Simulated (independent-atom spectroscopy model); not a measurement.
X-ray reflectivity of Ir / Au / Si

Calculated: specular X-ray reflectivity by Parratt recursion with Névot-Croce roughness and Henke factors; no beam divergence or background; θ is the grazing angle of incidence, not 2θ. Photon energy 6930.3 eV; layers from the top.

```
layer  density (g/cm³)  thickness (nm)  roughness of its top (nm)
   Ir            21.73            1.93                        0.3
   Au            18.48            45.2                       0.24
   Si             2.33       substrate                       0.25
```

```
θ (°)  log₁₀ R
 0.07    -0.01
 0.09    -0.01
 0.11    -0.02
 0.13    -0.02
 0.15    -0.02
 0.17    -0.03
 0.19    -0.03
 0.21    -0.04
 0.23    -0.04
 0.25    -0.04
 0.27    -0.05
 0.29    -0.05
 0.31    -0.06
 0.33    -0.06
 0.35    -0.07
 0.37    -0.07
 0.39    -0.08
 0.41    -0.09
 0.43    -0.09
 0.45    -0.10
 0.47    -0.11
 0.49    -0.12
 0.51    -0.13
 0.53    -0.15
 0.55    -0.17
 0.57    -0.20
 0.59    -0.23
 0.61    -0.29
 0.63    -0.36
 0.65    -0.47
 0.67    -0.58
 0.69    -0.68
 0.71    -0.78
 0.73    -0.85
 0.75    -0.94
 0.77    -1.03
 0.79    -1.06
 0.81    -1.12
 0.83    -1.23
 0.85    -1.25
```

The reflectivity stays below one half from 0.63° on. Away from its ends the grid shows no minima deeper than 0.02 in log₁₀ R, and log₁₀ R is -1.3 at 0.85°.
